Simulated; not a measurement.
With plane-wave PAW PBEsol, AlV$_{2}$B$_{2}$ in the hexagonal phase (P-6m2; V on 2h, Al on 1a, B on 1b, B on 1f) relaxes to a = 2.944 Å, c = 7.051 Å. Its formation energy from the elements is -643 meV/atom, with no fitted shifts.

Electronic character: metallic (no gap). The magnetic state found is non-magnetic (starting moments vanished).

An equation-of-state fit gives a bulk modulus of 1880 kbar. The highest mode at Γ lies at 979 cm⁻¹.

The start of the workflow was typed in or built on a structure type; neither database checked (COD, Materials Project) lists it. Whether it is the stable phase at ambient conditions was not checked. Symmetry was held in the PBEsol relaxation; whether a distortion lowers the energy is not shown. The workflow began spin-polarised and lost its moments. As this level gives no gap, phonon frequencies hold no LO–TO term and depend on the k-mesh and smearing (Fermi–Dirac, 0.1 eV here). The references are the lowest solids computed at this level, not always the standard phases.

Potentials: the earlier of the program's two PAW sets. The files were generated under PBE; for other functionals the program regenerates the frozen cores, and for LDA and PBEsol the local potential too.
